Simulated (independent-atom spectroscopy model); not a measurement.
X-ray reflectivity of Cr / Al / InP

Simulated: specular X-ray reflectivity by Parratt recursion with Névot-Croce roughness and Henke factors; no beam divergence or background; θ is the grazing angle of incidence, not 2θ. Photon energy 8047.8 eV; layers from the top.

```csv
layer,density (g/cm³),thickness (nm),roughness of its top (nm)
Cr,6.93,34.2,0.89
Al,2.42,3.52,0.88
InP,4.81,substrate,0.97
```

(θ (°), log₁₀ R): (0.080, -0.02), (0.110, -0.03), (0.140, -0.04), (0.170, -0.05), (0.200, -0.06), (0.230, -0.07), (0.260, -0.09), (0.290, -0.12), (0.320, -0.16), (0.350, -0.26), (0.380, -0.61), (0.410, -0.81), (0.440, -1.28), (0.470, -1.34), (0.500, -1.34), (0.530, -2.10), (0.560, -1.79), (0.590, -1.71), (0.620, -2.38), (0.650, -2.45), (0.680, -2.05), (0.710, -2.34), (0.740, -3.35), (0.770, -2.59), (0.800, -2.47), (0.830, -2.99), (0.860, -3.60), (0.890, -2.91), (0.920, -2.93), (0.950, -3.53), (0.980, -3.83), (1.010, -3.32), (1.040, -3.38), (1.070, -3.91), (1.100, -4.17), (1.130, -3.78), (1.160, -3.80), (1.190, -4.19), (1.220, -4.58), (1.250, -4.27), (1.280, -4.18), (1.310, -4.44), (1.340, -4.98), (1.370, -4.79), (1.400, -4.55), (1.430, -4.70), (1.460, -5.32), (1.490, -5.35), (1.520, -4.92), (1.550, -4.99), (1.580, -5.61), (1.610, -5.94), (1.640, -5.30), (1.670, -5.31), (1.700, -5.88), (1.730, -6.58), (1.760, -5.73), (1.790, -5.67), (1.820, -6.18), (1.850, -7.29)

The reflectivity stays below one half from 0.38° on. Away from its ends the grid shows 11 minima deeper than 0.02 in log₁₀ R, and log₁₀ R is -7.3 at 1.85°. Above the critical angle this step would barely resolve the fastest fringes.
